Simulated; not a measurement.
Screening note. The energy that a pulse needs to warm a small volume, and the thermal time constant, scale with heat capacity per volume.

α-quartz SiO2 serves as the reference. A cube of 50 nm edge is warmed by 50 K from 300 K, with the heat capacity held at its 300 K value. All rows have a gap.

Where the numbers come from: C_V, highest phonon, zero-point energy, vibrational entropy: LDA, harmonic phonons over the whole zone; volume per atom: LDA, relaxed cell.

Runs started from generated or typed cells of the structure named: BP. Run without spin polarisation: FeS2. Spin–orbit coupling is left out unless named.

The figures follow from the printed values by these rules: share of the Dulong–Petit value = C_V/24.94; C per volume = C_V/(0.6022 V); energy = C per volume × edge³ × ΔT, with 1 nm³ = 10⁻²¹ cm³.

| crystal | C_V at 300 K (J/(K·mol of atoms)) | V (Å³/atom) | highest phonon (cm⁻¹) | zero-point energy (meV/atom) | vibrational entropy at 300 K (J/(K·mol of atoms)) | share of 3R (%) | C per volume (J/(K·cm³)) | energy (fJ) |
|---|---|---|---|---|---|---|---|---|
| RuS2 (Pa-3) | 20.4 | 14.24 | 455 | 59 | 18.4 | ? | ? | ? |
| FeS2 (Pa-3) | 19.9 | 12.30 | 485 | 64 | 16.4 | ? | ? | ? |
| α-quartz SiO2, reference | 14.9 | 12.23 | 1233 | 104 | 14.3 | 60 | 2.023 | 13 |
| BP (zinc blende) | 14.5 | 11.32 | 828 | 103 | 9.9 | ? | ? | ? |

What belongs in the gaps?


- RuS2: share of 3R: 100 × 20.4/24.94 = 82 %; heat capacity per volume: 20.4/(0.6022 × 14.24) = 2.379 J/(K·cm³); energy: 2.379 × 50³ × 50 × 10⁻⁶ = 15 fJ.
- FeS2: share of 3R: 100 × 19.9/24.94 = 80 %; heat capacity per volume: 19.9/(0.6022 × 12.30) = 2.687 J/(K·cm³); energy: 2.687 × 50³ × 50 × 10⁻⁶ = 17 fJ.
- BP: share of 3R: 100 × 14.5/24.94 = 58 %; heat capacity per volume: 14.5/(0.6022 × 11.32) = 2.127 J/(K·cm³); energy: 2.127 × 50³ × 50 × 10⁻⁶ = 13 fJ.

By heat capacity per volume (lowest first): α-quartz SiO2 (2.023 ± 0.11) ≈ BP (2.127 ± 0.11), RuS2 (2.379 ± 0.13), FeS2 (2.687 ± 0.14). The ± follows from allowances picked for this note (C_V 2 %, volume per atom 4 %, 3 % for the model), carried to first order and added in quadrature; ≈ joins neighbours closer than their two ± added in quadrature. None of the 3 others lies clearly below the reference on this figure; RuS2 and FeS2 lie clearly above it and need more energy for the same warming.

Constant-volume harmonic values; C_P is higher, by little in stiff crystals and by several percent in soft ones. Where several phases of a formula are at hand, those over 0.1 eV/atom above the lowest were not drawn (by r²SCAN where it compared them, else by the largest value; a layered or molecular lowest phase counts only with a dispersion term); other phases could lie lower still. The rows are a sample and no shortlist: familiar crystals first, some related and some not, whatever their agreement with measurement; tables with many equal figures were not kept. Limits of the draw: crystals with a gap; no unfamiliar magnets, and cubic perovskites only if shown or known to be stable. As a rule kept out of such tables: 4f compounds, open-shell compounds run without a Hubbard term, cells found unstable in the tests at hand, cells close to a higher symmetry, and runs set to a pressure or over 12 % in volume from the crystal's fullest run.
